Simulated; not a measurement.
**ThSb, relaxed from a PbO-type start to space group P4/mmm (read at 0.02 Å)**

Computed with an electronic-structure code (plane waves, PAW, 420 eV cutoff): PBE, scalar-relativistic, no spin polarisation, Γ-centred 6×6×8 mesh, 0.05 eV Gaussian smearing. The datasets are the program's generated set soft_2.

```
CELL_PARAMETERS angstrom
5.54147 0.00000 0.00000
0.00000 5.54147 0.00000
0.00000 0.00000 3.87997
ATOMIC_POSITIONS crystal
Th 0.50000 0.00000 0.49987
Th 0.00000 0.50000 0.50013
Sb 0.00000 0.00000 0.00000
Sb 0.50000 0.50000 0.00000
```

The start was a prototype's sites filled with these elements. The Crystallography Open Database lists the compound in space group Fm-3m (rock salt), so this is a trial structure.

At this volume the pressure is -2.6 GPa, so the search was stopped short, and this level's equilibrium lies at a smaller volume.

The cell has space group P4/mmm (read at 0.01 Å). In it the stress is -2.58, -2.58, -2.52, 0.00, 0.00, 0.00 GPa and the largest force component 0.001 eV/Å. Each change below starts from this cell, without further relaxation. Stress is in GPa, positive in compression, in the order xx, yy, zz, yz, xz, xy; energies are counted from the cell above and are free energies with the smearing's entropy, which match forces and stress in a metal.

Q: What happens when atom 1 (Th) is moved by 0.02 Å along z?

A: The energy changes by 0.5 meV per cell, and the force on it along the shift is -0.051 eV/Å (−F/u = 2.55 eV/Å²). Stress: -2.58, -2.58, -2.52, 0.00, 0.00, 0.00.
```
atom  Fx (eV/Å)     Fy      Fz
 Th1      0.000  0.000  -0.051
 Th2      0.000  0.000  -0.013
 Sb3      0.000  0.000   0.032
 Sb4      0.000  0.000   0.032
```

Q: One atom was moved along a Cartesian axis, and these forces appeared. Which atom, and about how far?
| atom | Fx (eV/Å) | Fy | Fz |
| --- | --- | --- | --- |
| Th1 | 0.579 | 0.000 | 0.001 |
| Th2 | 0.127 | 0.000 | -0.001 |
| Sb3 | -0.844 | 0.000 | 0.000 |
| Sb4 | 0.138 | 0.000 | 0.000 |

A: Atom 3 (Sb) is moved by 0.20 Å along x; the energy changes by 83.7 meV per cell.

Q: A single strain component, atoms carried along, gave the stress -2.56, -2.59, -2.50, 0.00, -0.28, 0.00. Which component, and about how large?

A: An engineering strain of 1 % in xz; the energy changes by 1.0 meV per cell.

Q: All atoms and the cell are disturbed at random:
```
CELL_PARAMETERS angstrom
5.49976 -0.03129 0.03805
-0.03129 5.52901 -0.00432
0.02664 -0.00302 3.91607
ATOMIC_POSITIONS crystal
Th 0.49994 0.99806 0.49426
Th 0.99788 0.49793 0.50262
Sb 0.00162 0.99622 0.00527
Sb 0.50057 0.50779 0.99785
```
Give the energy change, the stress and the forces.

A: 13.8 meV per cell; stress -2.10, -2.34, -2.91, 0.04, -0.31, 0.30 GPa.
| atom | Fx (eV/Å) | Fy | Fz |
| --- | --- | --- | --- |
| Th1 | -0.002 | 0.137 | 0.069 |
| Th2 | 0.075 | 0.005 | 0.007 |
| Sb3 | -0.026 | 0.085 | -0.089 |
| Sb4 | -0.047 | -0.227 | 0.012 |

Q: All atoms and the cell are disturbed at random:
```xyz
4
Lattice="5.5632 -0.0314 0.0477 -0.0314 5.5837 0.0701 0.0334 0.0491 3.8864" Properties=species:S:1:pos:R:3 pbc="T T T"
Th    2.7872    0.1038    2.0234
Th    0.0456    2.7351    1.9452
Sb    0.0092   -0.0084    0.0254
Sb    2.7232    2.7710    0.0102
```
Give the energy change, the stress and the forces.

A: 106.3 meV per cell; stress -3.08, -3.09, -2.83, -0.37, -0.37, 0.29 GPa.
| atom | Fx (eV/Å) | Fy | Fz |
| --- | --- | --- | --- |
| Th1 | 0.114 | -0.556 | -0.121 |
| Th2 | -0.314 | 0.489 | 0.011 |
| Sb3 | -0.091 | -0.099 | -0.002 |
| Sb4 | 0.291 | 0.166 | 0.111 |

Spin–orbit coupling, which matters for such heavy elements, is left out.

Timing: 6 timed runs behind this (PBE single point; inputs of 4 atoms) took 14 to 38 s of wall time each (median 27 s), on 2 threads of Arm Neoverse V1. Launch command: `dft run input.yaml --threads 2 --pin off --max-ram 3072MiB --backend cpu --events-out ev --progress --plain --runs-dir out`. The hosts were shared, so the times are rough. The program was a development build.
